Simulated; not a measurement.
GaP (NiAs type, P6_3/mmc) under volume change, the unnamed program at the PBEsol level (PAW), shape and atoms relaxed at each volume.

```csv
V (Å³/atom),E − E(relaxed) (meV/atom),P (GPa)
15.150,48.3,11.26
15.650,20.3,6.87
16.149,4.8,3.15
16.649,0.0,0.00
17.148,4.3,-2.66
17.647,16.2,-4.91
18.147,34.5,-6.80
```

**Question.** What does a third-order Birch–Murnaghan fit give for V₀, B₀ and B′?

**Answer.** V₀ = 16.65 Å³/atom, B₀ = 96.2 GPa, B′ = 4.6.

A made-up cell: these elements were put on the sites of a structure type; neither database checked (COD, Materials Project) lists it. It is not the phase usual at ambient conditions (space group No. 216). Symmetry was held in the PBEsol relaxation; whether a distortion lowers the energy is not shown. Scalar-relativistic: spin–orbit coupling is off unless named, which matters more the heavier the elements.

Potentials: the earlier of the program's two PAW sets. The files were generated under PBE; for other functionals the program regenerates the frozen cores, and for LDA and PBEsol the local potential too.
